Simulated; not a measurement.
Geometry optimisation: input, command and trajectory.

```yaml
crystal:
  lattice:
    - [-3.3150895152, 3.3916690864, 2.6230910536]
    - [3.3150895152, -3.3916690864, 2.6230910536]
    - [3.3150895152, 3.3916690864, -2.6230910536]
  atoms:
    - { symbol: Li, position: [0.4142222568, 0.4142222568, 0.3284445136] }
    - { symbol: Li, position: [0.4142222568, 0.0857777432, 0.0] }
    - { symbol: Li, position: [0.0857777432, 0.4142222568, 0.0] }
    - { symbol: Li, position: [0.0857777432, 0.0857777432, 0.6715554864] }
    - { symbol: Al, position: [0.4424718508, 0.5838516178, 0.858620233] }
    - { symbol: Al, position: [0.7252313849, 0.5838516178, 0.141379767] }
basis:
  ecutwfc: 420
kpoints:
  mp_grid: { grid: [4, 4, 4] }
hamiltonian:
  xc: pbe
scf:
  occupations: { method: gaussian, width: 0.1 }
  lower_state_search: "off"
output:
  forces: true
  stress: true
  eigenvalues: true
relax:
  adjacent_minimum: "off"
  f_tol: 0.04
  max_steps: 70
  cell: { stress_tol: 0.4 }
```

```bash
dft run input.yaml --threads 1 --pin off --max-ram 2560MiB --backend cpu --events-out ev --progress --plain --runs-dir out
```

These are results of an electronic-structure code, DFT PBE, scalar-relativistic, plane waves, PAW, not measurements.

Of 17 frames 10 are shown, positions in Å and forces in eV/Å; the SCF threshold varies from step to step. Steps run on the plane waves of an earlier cell, with a Pulay correction in the pressure. The basis is chosen afresh for the last frame, the zero of the energies, and at times for earlier ones too; energy and pressure step there, also at an unchanged geometry. Here that happened at step 14 (-16 meV/atom, 0.5 GPa); the frames before carry an error of that size.

```xyz
6
Lattice="-3.3151 3.3917 2.6231 3.3151 -3.3917 2.6231 3.3151 3.3917 -2.6231" Properties=species:S:1:pos:R:3:forces:R:3 pbc="T T T" step=1 free_energy_over_end_meV_per_atom=1071.04 pressure_GPa=19.66
Li    1.0888    1.1140    1.3115    2.3729    0.9394   -2.3551
Li   -1.0888    1.1140    1.3115   -2.3729    0.9394   -2.3551
Li    1.0888   -1.1140    1.3115    2.3729   -0.9394   -2.3551
Li    2.2263    2.2777   -1.3115   -2.3729   -0.9394   -2.3551
Al    3.3151    2.4326    0.4399    0.0000   -8.7285    4.7102
Al    0.0000    0.9590    3.0630    0.0000    8.7285    4.7102
6
Lattice="-3.5508 3.6523 2.4213 3.5508 -3.6523 2.4213 3.5508 3.6523 -2.4213" Properties=species:S:1:pos:R:3:forces:R:3 pbc="T T T" step=3 free_energy_over_end_meV_per_atom=200.28 pressure_GPa=5.21
Li    1.2590    1.2568    1.0621    0.3663    0.0395   -0.7919
Li   -1.2590    1.2568    1.0621   -0.3663    0.0395   -0.7919
Li    1.2590   -1.2568    1.0621    0.3663   -0.0395   -0.7919
Li    2.2918    2.3955   -1.3592   -0.3663   -0.0395   -0.7919
Al    3.5508    2.4702    0.7032    0.0000   -0.7033    1.5837
Al    0.0000    1.1821    3.1244    0.0000    0.7033    1.5837
6
Lattice="-3.6996 3.9838 2.3934 3.6996 -3.9838 2.3934 3.6996 3.9838 -2.3934" Properties=species:S:1:pos:R:3:forces:R:3 pbc="T T T" step=5 free_energy_over_end_meV_per_atom=64.59 pressure_GPa=0.93
Li    1.3248    1.3010    0.9402    0.1864    0.0713   -0.0522
Li   -1.3248    1.3010    0.9402   -0.1864    0.0713   -0.0522
Li    1.3248   -1.3010    0.9402    0.1864   -0.0713   -0.0522
Li    2.3748    2.6828   -1.4532   -0.1864   -0.0713   -0.0522
Al    3.6996    2.7315    0.9144    0.0000   -0.0121    0.1044
Al    0.0000    1.2523    3.3078    0.0000    0.0121    0.1044
6
Lattice="-3.6673 4.1498 2.4190 3.6673 -4.1498 2.4190 3.6673 4.1498 -2.4190" Properties=species:S:1:pos:R:3:forces:R:3 pbc="T T T" step=6 free_energy_over_end_meV_per_atom=52.77 pressure_GPa=0.11
Li    1.3702    1.3248    0.9381    0.1041    0.0653    0.0180
Li   -1.3702    1.3248    0.9381   -0.1041    0.0653    0.0180
Li    1.3702   -1.3248    0.9381    0.1041   -0.0653    0.0180
Li    2.2972    2.8250   -1.4808   -0.1041   -0.0653    0.0180
Al    3.6673    2.8970    0.9484    0.0000    0.0179   -0.0360
Al    0.0000    1.2527    3.3674    0.0000   -0.0179   -0.0360
6
Lattice="-3.4213 4.4868 2.4100 3.4213 -4.4868 2.4100 3.4213 4.4868 -2.4100" Properties=species:S:1:pos:R:3:forces:R:3 pbc="T T T" step=8 free_energy_over_end_meV_per_atom=33.00 pressure_GPa=-0.09
Li    1.4145    1.3634    0.9372    0.0778    0.0342    0.0041
Li   -1.4145    1.3634    0.9372   -0.0778    0.0342    0.0041
Li    1.4145   -1.3634    0.9372    0.0778   -0.0342    0.0041
Li    2.0068    3.1234   -1.4728   -0.0778   -0.0342    0.0041
Al    3.4213    3.2551    0.9398    0.0000   -0.1172   -0.0081
Al    0.0000    1.2317    3.3498    0.0000    0.1172   -0.0081
6
Lattice="-3.0987 4.7932 2.3811 3.0987 -4.7932 2.3811 3.0987 4.7932 -2.3811" Properties=species:S:1:pos:R:3:forces:R:3 pbc="T T T" step=10 free_energy_over_end_meV_per_atom=20.55 pressure_GPa=-0.20
Li    1.4424    1.4188    0.9268   -0.0117   -0.0220   -0.0002
Li   -1.4424    1.4188    0.9268    0.0117   -0.0220   -0.0002
Li    1.4424   -1.4188    0.9268   -0.0117    0.0220   -0.0002
Li    1.6563    3.3744   -1.4542    0.0117    0.0220   -0.0002
Al    3.0987    3.5589    0.9267    0.0000   -0.0051    0.0004
Al    0.0000    1.2343    3.3078    0.0000    0.0051    0.0004
6
Lattice="-3.0740 4.7622 2.3861 3.0740 -4.7622 2.3861 3.0740 4.7622 -2.3861" Properties=species:S:1:pos:R:3:forces:R:3 pbc="T T T" step=12 free_energy_over_end_meV_per_atom=20.24 pressure_GPa=-0.07
Li    1.4357    1.3928    0.9281   -0.0385   -0.0043    0.0035
Li   -1.4357    1.3928    0.9281    0.0385   -0.0043    0.0035
Li    1.4357   -1.3928    0.9281   -0.0385    0.0043    0.0035
Li    1.6383    3.3694   -1.4581    0.0385    0.0043    0.0035
Al    3.0740    3.5253    0.9302    0.0000    0.0823   -0.0069
Al    0.0000    1.2369    3.3163    0.0000   -0.0823   -0.0069
6
Lattice="-3.0329 4.7658 2.3990 3.0329 -4.7658 2.3990 3.0329 4.7658 -2.3990" Properties=species:S:1:pos:R:3:forces:R:3 pbc="T T T" step=13 free_energy_over_end_meV_per_atom=19.82 pressure_GPa=0.00
Li    1.4058    1.3861    0.9337   -0.0069    0.0164    0.0003
Li   -1.4058    1.3861    0.9337    0.0069    0.0164    0.0003
Li    1.4058   -1.3861    0.9337   -0.0069   -0.0164    0.0003
Li    1.6271    3.3797   -1.4653    0.0069   -0.0164    0.0003
Al    3.0329    3.5357    0.9339    0.0000   -0.0320   -0.0005
Al    0.0000    1.2301    3.3329    0.0000    0.0320   -0.0005
6
Lattice="-2.9623 4.8930 2.3992 2.9623 -4.8930 2.3992 2.9623 4.8930 -2.3992" Properties=species:S:1:pos:R:3:forces:R:3 pbc="T T T" step=15 free_energy_over_end_meV_per_atom=0.75 pressure_GPa=0.21
Li    1.4055    1.4330    0.9339   -0.0164    0.0070   -0.0003
Li   -1.4055    1.4330    0.9339    0.0164    0.0070   -0.0003
Li    1.4055   -1.4330    0.9339   -0.0164   -0.0070   -0.0003
Li    1.5568    3.4600   -1.4653    0.0164   -0.0070   -0.0003
Al    2.9623    3.6579    0.9338    0.0000    0.0196    0.0006
Al    0.0000    1.2351    3.3330    0.0000   -0.0196    0.0006
6
Lattice="-3.0449 4.9271 2.3822 3.0449 -4.9271 2.3822 3.0449 4.9271 -2.3822" Properties=species:S:1:pos:R:3:forces:R:3 pbc="T T T" step=17 free_energy_over_end_meV_per_atom=0.00 pressure_GPa=-0.05
Li    1.4394    1.4633    0.9270    0.0139    0.0045    0.0010
Li   -1.4394    1.4633    0.9270   -0.0139    0.0045    0.0010
Li    1.4394   -1.4633    0.9270    0.0139   -0.0045    0.0010
Li    1.6055    3.4638   -1.4552   -0.0139   -0.0045    0.0010
Al    3.0449    3.6902    0.9276    0.0000   -0.0020   -0.0020
Al    0.0000    1.2369    3.3098    0.0000    0.0020   -0.0020
```

The start is a random arrangement. At the end the space group is Immm (tolerance 0.05 Å).

It took 68 s on 1 thread of Arm Neoverse V1, with other jobs on the host, peak memory 0.36 GiB.

The k mesh is coarse.